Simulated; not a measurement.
YN:
```cif
data_N4Y4
_chemical_formula_sum 'Y4 N4'
_space_group_name_H-M_alt 'Fm-3m'
_space_group_IT_number 225
_space_group_name_Hall '-F 4 2 3'
_cell_length_a 4.90607
_cell_length_b 4.90607
_cell_length_c 4.90607
_cell_angle_alpha 90.000
_cell_angle_beta 90.000
_cell_angle_gamma 90.000
loop_
_atom_site_label
_atom_site_type_symbol
_atom_site_symmetry_multiplicity
_atom_site_Wyckoff_symbol
_atom_site_fract_x
_atom_site_fract_y
_atom_site_fract_z
_atom_site_occupancy
Y1 Y 4 b 0.50000 0.50000 0.50000 1
N1 N 4 a 0.00000 0.00000 0.00000 1
```
(The calculation used a cell of 2 atoms; values per cell refer to that cell.)

Relaxed with PBE.

Task: Decompose the optical modes at the zone centre into irreducible representations, and say which are infrared and Raman allowed.

Result: Point group m-3m: Γ_opt = T1u. Infrared: T1u. Raman: none.

Task: Assign frequencies (DFPT, PBE in a plane-wave PAW code; without the LO–TO term).

Result: T1u 159 cm⁻¹.

The PBE relaxation kept the symmetry of its start; phonons on a q-mesh show no instability. No spin polarisation was allowed.

Potentials: the later of the program's two PAW sets.
